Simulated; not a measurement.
According to PBEsol (plane waves, PAW), Zn in the diamond structure (Fd-3m) relaxes to a = 5.653 Å. Zn has 4 nearest neighbours from 2.45 Å (tetrahedral).

Electronic character: metallic (no gap).

An equation-of-state fit gives a bulk modulus of 35.9 GPa. The relaxed-ion elastic constants in GPa are C11 = 24.2, C12 = 41.5, C44 = -15.8. The highest mode at Γ lies at 21.6 meV.

The start of the workflow was typed in or built on a structure type; neither database checked (COD, Materials Project) lists it. It is not the phase usual at ambient conditions (space group No. 194). Symmetry was held in the PBEsol relaxation. At this level the phase is mechanically unstable. As this level gives no gap, shear constants depend on the k-mesh and smearing (Fermi–Dirac, 0.1 eV here).

Potentials: the earlier of the program's two PAW sets. The files were generated under PBE; for other functionals the program regenerates the frozen cores, and for LDA and PBEsol the local potential too.
